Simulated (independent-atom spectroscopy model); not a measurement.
## LaGe₂Ru₂: X-ray fluorescence

Material: LaGe₂Ru₂, density 8.576 g/cm³ (from a DFT-relaxed cell). Simulated primary fluorescence of a thick homogeneous sample (Sherman equation, xraylib cascade cross sections); no secondary enhancement or detector response. Only a fixed set of main lines is modelled (Kα, Kβ; from Sc Lℓ, Lη, Lα, Lβ1-4,6,15, Lγ1-3; from Gd Mα and Mβ, which are rough), and Siegbahn partners within 80 eV are merged at their weighted mean. Lines under 1 keV or 0.3 % are left out.

Conditions: 20.216 keV photons, incidence 45°, take-off 45° from the surface.

```
energy (keV)  assignment  relative intensity  depth (μm)
       4.649    La Lα1,2                 1.6         1.6
       5.042      La Lβ1                 1.1         2.0
       5.143      La Lβ3                0.45         2.1
       5.384   La Lβ2,15                0.37         2.3
       9.876    Ge Kα1,2               100.0         5.9
      10.980    Ge Kβ1,3                17.9         7.4
      11.101      Ge Kβ2                0.40         7.6
```

The depth is the 1/e sampling depth of each line in this geometry.

No peak is listed for Ru: its lines are not excited, lie outside the range or fall under the cut.
